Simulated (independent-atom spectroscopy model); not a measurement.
Simulated characterisation of BaIn₄

Density 6.491 g/cm³ (from a DFT-relaxed cell); formula mass 597 g/mol; mass fractions Ba 23.0 %, In 77.0 %.

**X-ray fluorescence.** Simulated primary fluorescence of a thick homogeneous sample (Sherman equation, xraylib cascade cross sections); no secondary enhancement or detector response. Only a fixed set of main lines is modelled (Kα, Kβ; from Sc Lℓ, Lη, Lα, Lβ1-4,6,15, Lγ1-3; from Gd Mα and Mβ, which are rough), and Siegbahn partners within 80 eV are merged at their weighted mean. Lines under 1 keV or 0.3 % are left out.

Conditions: 17.479 keV photons, incidence 45°, take-off 45° from the surface.

| energy (keV) | assignment | relative intensity | depth (μm) |
| --- | --- | --- | --- |
| 2.905 | In Lℓ | 2.8 | 1.5 |
| 3.112 | In Lη | 1.0 | 1.7 |
| 3.286 | In Lα1,2 | 100.0 | 2.0 |
| 3.487 | In Lβ1 | 47.1 | 2.3 |
| 3.559 | In Lβ3,4 | 25.8 | 2.4 |
| 3.608 | In Lβ6 | 0.92 | 2.5 |
| 3.714 | In Lβ2,15 | 14.6 | 2.7 |
| 3.922 | In Lγ1 | 2.9 | 1.3 |
| 3.954 | Ba Lℓ | 1.1 | 1.0 |
| 4.160 | In Lγ2,3 | 2.3 | 1.1 |
| 4.331 | Ba Lη | 0.49 | 1.1 |
| 4.465 | Ba Lα1,2 | 32.0 | 1.2 |
| 4.827 | Ba Lβ1 | 22.6 | 1.4 |
| 4.897 | Ba Lβ3,4 | 13.7 | 1.5 |
| 4.994 | Ba Lβ6 | 0.36 | 1.5 |
| 5.157 | Ba Lβ2,15 | 7.1 | 1.6 |
| 5.531 | Ba Lγ1 | 4.4 | 1.7 |
| 5.804 | Ba Lγ2,3 | 3.9 | 1.8 |

The depth is the 1/e sampling depth of each line in this geometry.

**Photon attenuation.** Mixture-rule values, computed from tabulated elemental coefficients (Elam et al. 2002): photoabsorption, coherent and incoherent scattering.

| hν (keV) | μ/ρ (cm²/g) | half-value layer (mm) | photo (%) | coherent (%) | incoherent (%) |
| --- | --- | --- | --- | --- | --- |
| 2.76 | 793.9 | 0.00135 | 99.2 | 0.8 | 0.0 |
| 8.048 | 256.7 | 0.00416 | 98.7 | 1.3 | 0.0 |
| 13.3 | 67.29 | 0.0159 | 96.9 | 3.0 | 0.1 |
| 17.48 | 32.30 | 0.0331 | 95.2 | 4.6 | 0.3 |
| 20 | 22.50 | 0.0475 | 94.1 | 5.5 | 0.4 |
| 30 | 32.68 | 0.0327 | 97.5 | 2.2 | 0.3 |
| 50 | 11.11 | 0.0961 | 96.1 | 2.9 | 1.0 |
| 200 | 0.3369 | 3.17 | 62.2 | 8.6 | 29.2 |
| 356 | 0.1341 | 7.96 | 31.3 | 7.2 | 61.5 |
| 545 | 0.08840 | 12.1 | 15.8 | 4.8 | 79.4 |

**Electron-excited X-ray lines.** Line intensities are computed for a thin foil, without absorption or detector efficiency. Only a fixed set of main lines is modelled (Kα, Kβ; from Sc Lℓ, Lη, Lα, Lβ1-4,6,15, Lγ1-3; from Gd Mα and Mβ, which are rough), and Siegbahn partners within 80 eV are merged at their weighted mean. Lines under 0.5 % are left out.

Conditions: 200 keV beam, spectrum up to 20 keV.

| energy (keV) | assignment | relative intensity |
| --- | --- | --- |
| 2.905 | In Lℓ | 3.7 |
| 3.112 | In Lη | 1.1 |
| 3.286 | In Lα1,2 | 100.0 |
| 3.487 | In Lβ1 | 39.2 |
| 3.559 | In Lβ3,4 | 10.1 |
| 3.608 | In Lβ6 | 0.74 |
| 3.714 | In Lβ2,15 | 11.0 |
| 3.922 | In Lγ1 | 4.4 |
| 3.954 | Ba Lℓ | 0.88 |
| 4.160 | In Lγ2,3 | 1.9 |
| 4.465 | Ba Lα1,2 | 22.7 |
| 4.827 | Ba Lβ1 | 10.1 |
| 4.897 | Ba Lβ3,4 | 4.0 |
| 5.157 | Ba Lβ2,15 | 3.6 |
| 5.531 | Ba Lγ1 | 1.6 |
| 5.804 | Ba Lγ2,3 | 0.91 |

**Photoelectron survey.** Simulated survey. Each area is atoms × Dirac-Hartree-Slater cross section × dipole angular factor (unpolarised light) × TPP-2M mean free path, with flat transmission and tabulated elemental binding energies, so there are no chemical shifts. The TPP-2M gap parameter is set to 0, which shortens the paths if the solid is an insulator. At this photon energy non-dipole terms are ignored and TPP-2M is extrapolated. Listed are full shells bound by more than 14 eV, with kinetic energy above 150 eV and area above 1 % of the strongest (a doublet is listed only if both partners pass the cuts on binding and kinetic energy, and then whole if its stronger partner passes 1 %); Auger lines and the 2s levels of N, O and F are left out, and shallow levels are bands in real solids.

Conditions: photon energy 5414.7 eV, 54.7° between source and analyser.

Peaks as binding energy (eV) (assignment, relative intensity): 16.9 (In 4d5/2, 1.6), 17.7 (In 4d3/2, 1.2), 73.5 (In 4p, 9.6), 89.9 (Ba 4d5/2, 1.3), 92.6 (Ba 4d3/2, 0.97), 122.9 (In 4s, 4.4), 178.6 (Ba 4p3/2, 3.0), 192.0 (Ba 4p1/2, 1.7), 253.5 (Ba 4s, 1.7), 443.9 (In 3d5/2, 12.5), 451.4 (In 3d3/2, 8.9), 665.3 (In 3p3/2, 32.6), 703.2 (In 3p1/2, 18.0), 780.5 (Ba 3d5/2, 6.9), 795.7 (Ba 3d3/2, 5.0), 827.2 (In 3s, 19.2), 1063.0 (Ba 3p3/2, 12.5), 1137.0 (Ba 3p1/2, 6.8), 1293.0 (Ba 3s, 6.2), 3730.0 (In 2p3/2, 100.0), 3938.0 (In 2p1/2, 50.3), 4238.0 (In 2s, 29.8).
